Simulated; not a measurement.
A run. Input:

Input:
```yaml
crystal:
  lattice:
    - [3.1472946853, 0.0, 0.0]
    - [-1.5736473426, 2.7256371506, 0.0]
    - [0.0, 0.0, 37.0]
  periodic: [true, true, false]
  atoms:
    - { symbol: F, position: [0.0, 0.0, 0.4303413719] }
    - { symbol: Ti, position: [0.3333333333, 0.6666666667, 0.463532857] }
    - { symbol: C, position: [0.6666666667, 0.3333333333, 0.493310366] }
    - { symbol: Ti, position: [0.0, 0.0, 0.5236462025] }
    - { symbol: Cl, position: [0.3333333333, 0.6666666667, 0.5696586281] }
kpoints:
  mp_grid: { grid: [24, 24, 1] }
hamiltonian:
  xc: pbe
  pseudopotentials: { kind: paw }
scf:
  occupations: { method: fermi_dirac, width: 0.1 }
phonons:
  method: dfpt
  response_accuracy: low
  eigenvectors: true
  rigid_motions: translations
```

Output (shortened):

```
Pseudopotential: F, paw, valence charge 7
Pseudopotential: Ti, paw, valence charge 12
Pseudopotential: C, paw, valence charge 4
Pseudopotential: Cl, paw, valence charge 7
Functional definition: PBE
Crystal: 5 atoms, lattice volume = 317.400 Å³
Basis set: ecut = 420 eV, 6135 PW (Γ), exchange–correlation on 48×48×500 points (8 copies of the dense FFT grid, shifted against one another)
Bands: 26, of which v1, the nominal top of the filled ones, is band 21 counted from 1 (20 counted from 0)
Symmetry: 6 space group operations
k-points: 157 of 576 (irreducible under 2 space group operations, time reversal used)
SCF iter   1: F=—  HF=-7144.340125 eV  |F-HF|=—  |Δ(HF+E_count)|=         —  Δρ=5.62e-3  dr2=1.03e0  ethr=1.77e-3  ⟨swp⟩=9.6  Hψ=26457  notcnv=0
preconditioner: auto → LDOS
SCF iter   2: F=—  HF=-7144.320791 eV  |F-HF|=—  |Δ(HF+E_count)|=   1.93e-2  Δρ=4.50e-3  dr2=3.14e-1  ethr=1.77e-3  ⟨swp⟩=2.8  Hψ=7803  notcnv=0
SCF iter   3: F=—  HF=-7144.266395 eV  |F-HF|=—  |Δ(HF+E_count)|=   5.44e-2  Δρ=1.02e-3  dr2=8.29e-3  ethr=7.47e-4  ⟨swp⟩=2.9  Hψ=7659  notcnv=0
SCF iter   4: F=—  HF=-7144.265626 eV  |F-HF|=—  |Δ(HF+E_count)|=   7.69e-4  Δρ=3.18e-4  dr2=4.91e-4  ethr=1.97e-5  ⟨swp⟩=3.1  Hψ=7703  notcnv=0
SCF iter   5: F=—  HF=-7144.265726 eV  |F-HF|=—  |Δ(HF+E_count)|=   1.00e-4  Δρ=1.20e-4  dr2=4.25e-5  ethr=1.17e-6  ⟨swp⟩=3.2  Hψ=8684  notcnv=0
SCF iter   6: F=—  HF=-7144.265759 eV  |F-HF|=—  |Δ(HF+E_count)|=   3.35e-5  Δρ=6.20e-5  dr2=1.68e-5  ethr=1.01e-7  ⟨swp⟩=2.9  Hψ=8152  notcnv=0
SCF iter   7: F=—  HF=-7144.265761 eV  |F-HF|=—  |Δ(HF+E_count)|=   2.04e-6  Δρ=1.27e-5  dr2=4.19e-7  ethr=3.99e-8  ⟨swp⟩=2.8  Hψ=7324  notcnv=0
SCF iter   8: F=—  HF=-7144.265616 eV  |F-HF|=—  |Δ(HF+E_count)|=   1.46e-4  Δρ=5.24e-6  dr2=1.40e-7  ethr=9.97e-10  ⟨swp⟩=3.5  Hψ=9596  notcnv=0
SCF iter  12: F=-7144.265616 eV  HF=-7144.265616 eV  |F-HF|=1.46e-11  |Δ(HF+E_count)|=  3.40e-10  Δρ=2.33e-8  dr2=1.94e-12  ethr=1.00e-12  ⟨swp⟩=12.8  Hψ=29372  notcnv=0
SCF 1 converged in 12 iterations: F = -7144.265616 eV  dr2 = 1.94e-12
DFPT response loops at Γ: preconditioner auto → none (partly filled bands, converged f_vac=0.778); β = 0.50; Broyden in place of MSR1
SCF converged after 12 iterations
Free energy (F): -7144.265616 eV
Harris-Foulkes:  -7144.265616 eV  (|F-HF|=1.46e-11)
Internal energy: -7144.209118 eV  (E = F + TS)
E sigma→0 (E₀):  -7144.237367 eV
Entropy (-TS):   -0.056497 eV (-11.299 meV/atom)
Fermi energy:    -4.669716 eV
--- Per-component energies (eV) ---
  E_band       = -1027.558112
  E_kinetic    = 1004.423179
  E_local      = -136708.504796  (includes V_loc(G=0)·N_el)
  E_nonlocal   = 142.003903
  E_hartree    = 67737.489471
  E_xc         = -432.883538
  E_vxc        = -531.831244  (∫ρ·V_xc dr)
  E_paw        = -3052.459042  (= ΣΔE_a)
  E_vpaw       = -408.630565  (= ΣTr[D̂ρ^β])
  E_aug_tail   = 0.002428  (compensation charges beyond the density's cutoff)
  E_ewald      = 64165.719277
  E_smearing   = -0.056497  (= −TS)
  E_closure    = 0.000000  (closes the sum)
  Σ components = -7144.265616   (vs F -7144.265616, Δ=0.00e0)
  [band-id]    e_kinetic+e_local+e_nonlocal+2·e_hartree+e_vxc+e_vpaw+e_augmentation_tail = -1027.558153   (vs E_band -1027.558112, Δ=-4.09e-5)
--- Band table (eV; the first three rows and the last of 157) ---
  k-point 0: bands = ["-62.2956", "-61.9786", "-38.7551", "-38.3952", "-38.3952", "-38.2738", "-38.1035", "-38.1035", "-29.4990", "-22.0816", "-16.2056", "-11.7411", "-10.9152", "-10.9152", "-10.4361", "-8.2155", "-8.2155", "-8.1050", "-6.8589", "-6.8589", …
  k-point 1: bands = ["-62.2949", "-61.9781", "-38.7532", "-38.4030", "-38.3965", "-38.2718", "-38.1081", "-38.1045", "-29.4963", "-22.0658", "-16.1886", "-11.7200", "-10.9498", "-10.9151", "-10.4226", "-8.3003", "-8.2163", "-8.0550", "-6.9625", "-6.8913", …
  k-point 2: bands = ["-62.2930", "-61.9765", "-38.7477", "-38.4245", "-38.4004", "-38.2672", "-38.1214", "-38.1072", "-29.4882", "-22.0191", "-16.1384", "-11.6592", "-11.0333", "-10.9151", "-10.4017", "-8.4615", "-8.2200", "-7.9996", "-7.2336", "-6.9784", …
  k-point 156: bands = ["-62.2561", "-61.9477", "-38.6880", "-38.6474", "-38.5474", "-38.3007", "-38.2509", "-38.2077", "-29.3496", "-21.0146", "-15.0728", "-11.7250", "-11.1559", "-11.1479", "-11.0244", "-9.9855", "-9.7063", "-8.7480", "-8.3114", "-7.8097", …
--- Phonons (Γ-DFPT): 10 representative perturbations + reference, on 157 of 576 k-points (Σ response iterations 48) ---
  ASR residual: 8.521e-4 → 0.000e0 eV/Å²; symmetrization residual: 1.311e-4 eV/Å²
  ASR residual per site (eV/Å²): 6.29e-5 8.52e-4 1.49e-5 6.47e-4 1.35e-4
  Γ frequencies (cm⁻¹): 0.00 0.00 0.00 158.93 158.93 227.86 227.86 241.53 254.72 254.72 385.90 470.11 625.13 633.48 633.48
  non-analytic LO–TO correction: not included (Born effective charges unavailable; polar crystals: no LO–TO splitting at Γ)
```

Cost: around 19 core-minutes (rough) on shared cores.

Space group P3m1 (Janus MXene-type). The layer was typed in or built on a layer type; whether it exists free-standing was not checked. The cell was relaxed with PBE under the symmetry of its start; its stability against distortions is not shown here. No spin polarisation was allowed. Without spin polarisation and U, an open-shell compound can come out a false metal. As this level gives no gap, phonon frequencies hold no LO–TO term and depend on the k-mesh and smearing (Fermi–Dirac, 0.1 eV here).

Potentials: the later of the program's two PAW sets.

The program is a plane-wave DFT code.
